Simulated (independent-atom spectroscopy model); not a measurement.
**X-ray reflectivity of MoSe₂ / In / GaN**

Simulated: specular X-ray reflectivity by Parratt recursion with Névot-Croce roughness and Henke factors; no beam divergence or background; θ is the grazing angle of incidence, not 2θ. Photon energy 8047.8 eV; layers from the top.

```
layer  density (g/cm³)  thickness (nm)  roughness of its top (nm)
MoSe₂             6.25            42.7                       0.74
   In              7.3            36.3                       0.99
  GaN             6.15       substrate                       0.88
```

```
θ (°)  log₁₀ R
 0.06    -0.01
 0.07    -0.01
 0.08    -0.01
 0.09    -0.01
  0.1    -0.01
 0.11    -0.01
 0.12    -0.02
 0.13    -0.02
 0.14    -0.02
 0.15    -0.02
 0.16    -0.02
 0.17    -0.02
 0.18    -0.03
 0.19    -0.03
  0.2    -0.03
 0.21    -0.03
 0.22    -0.04
 0.23    -0.04
 0.24    -0.04
 0.25    -0.05
 0.26    -0.05
 0.27    -0.06
 0.28    -0.06
 0.29    -0.07
  0.3    -0.08
 0.31    -0.10
 0.32    -0.13
 0.33    -0.19
 0.34    -0.39
 0.35    -0.52
 0.36    -0.56
 0.37    -0.96
 0.38    -1.05
 0.39    -0.93
  0.4    -0.93
 0.41    -1.13
 0.42    -1.41
 0.43    -1.47
 0.44    -1.45
 0.45    -1.42
```

The reflectivity stays below one half from 0.34° on. Away from its ends the grid shows 2 minima deeper than 0.02 in log₁₀ R, and log₁₀ R is -1.4 at 0.45°.
